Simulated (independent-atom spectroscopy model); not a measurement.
Model calculation of the specular X-ray reflectivity by Parratt recursion with Névot-Croce roughness and Henke factors; no beam divergence or background; θ is the grazing angle of incidence, not 2θ. Photon energy 8047.8 eV (λ = 1.5406 Å).

Problem. A film of Al lies on GaN (density 6.15 g/cm³, roughness 0.75 nm). What thickness, density and surface roughness give this curve?

| θ (°) | log₁₀ R |
| --- | --- |
| 0.1 | -0.01 |
| 0.15 | -0.01 |
| 0.2 | -0.02 |
| 0.25 | -0.07 |
| 0.3 | -0.16 |
| 0.35 | -0.56 |
| 0.4 | -1.70 |
| 0.45 | -2.15 |
| 0.5 | -1.84 |
| 0.55 | -2.06 |
| 0.6 | -2.83 |
| 0.65 | -3.57 |
| 0.7 | -2.81 |
| 0.75 | -2.80 |
| 0.8 | -3.23 |
| 0.85 | -4.52 |
| 0.9 | -3.79 |
| 0.95 | -3.48 |
| 1 | -3.65 |
| 1.05 | -4.31 |
| 1.1 | -5.07 |
| 1.15 | -4.26 |
| 1.2 | -4.17 |
| 1.25 | -4.49 |
| 1.3 | -5.38 |
| 1.35 | -5.27 |
| 1.4 | -4.83 |
| 1.45 | -4.89 |
| 1.5 | -5.35 |
| 1.55 | -6.22 |
| 1.6 | -5.68 |
| 1.65 | -5.48 |
| 1.7 | -5.67 |
| 1.75 | -6.25 |
| 1.8 | -6.68 |
| 1.85 | -6.24 |
| 1.9 | -6.19 |
| 1.95 | -6.49 |
| 2 | -7.11 |
| 2.05 | -7.15 |

Solution. The curve was made with thickness 18.7 nm, density 2.63 g/cm³ and roughness 0.87 nm. In a fit the fringe spacing fixes the thickness, the fringe contrast the density (the film is lighter than the substrate, whose critical angle can dominate), and the decay at high angle the roughness. Three successive clear minima on this grid, from 1.3° to 1.8°, give λ/(2Δsin θ) ≈ 18 nm without a refraction correction.
